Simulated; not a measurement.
Ag:
```
Ag
1.0
    1.45320     0.83900     7.10281
   -1.45320     0.83900     7.10281
    0.00000    -1.67801     7.10281
Ag
3
Direct
  0.00000   0.00000   0.00000
  0.77771   0.77771   0.77771
  0.22229   0.22229   0.22229
```

Relaxed with r²SCAN. Special points in fractions of this cell's reciprocal vectors: Γ (0.000, 0.000, 0.000); T (0.500, 0.500, 0.500); H2 (0.824, 0.176, 0.500); H0 (0.500, -0.176, 0.176); L (0.500, 0.000, 0.000); S0 (0.338, -0.338, 0.000); S2 (0.662, 0.000, 0.338); F (0.500, 0.000, 0.500).

List the band energies nearest the Fermi level at these points for r²SCAN in a plane-wave PAW code.

In eV from the Fermi level; about four levels below and three above (degenerate sets whole), none deeper than 8.9 eV; points with the same levels are listed once.

| k | below | above |
|---|---|---|
| Γ | -3.52 -3.52 -3.36 -3.35 | 8.19 8.21 15.89 |
| T | -3.97 -3.97 -3.36 -3.36 -0.26 | 3.65 14.47 14.62 |
| H2 | -3.80 -3.48 -3.46 -3.36 | 3.45 3.48 3.59 |
| L | -3.18 -3.18 -3.17 -0.01 | 1.32 1.33 5.04 |
| S0 | -3.81 -3.50 -3.40 -3.40 | 3.39 3.47 3.53 |
| F | -3.25 -3.20 -3.17 -3.14 | 0.34 0.57 1.59 |

Space group R-3m (9R (Sm type)). The first step of the workflow began from a Materials Project structure, measured or hypothetical; the Crystallography Open Database copy checked does not list it. It is not the phase usual at ambient conditions (space group No. 225). The r²SCAN relaxation kept the symmetry of its start; its stability against distortions is not shown here. No spin polarisation was allowed. Spin–orbit coupling is left out wherever it is not named.

Potentials: the earlier of the program's two PAW sets. The files were generated under PBE; for other functionals the program regenerates the frozen cores, and for LDA and PBEsol the local potential too.
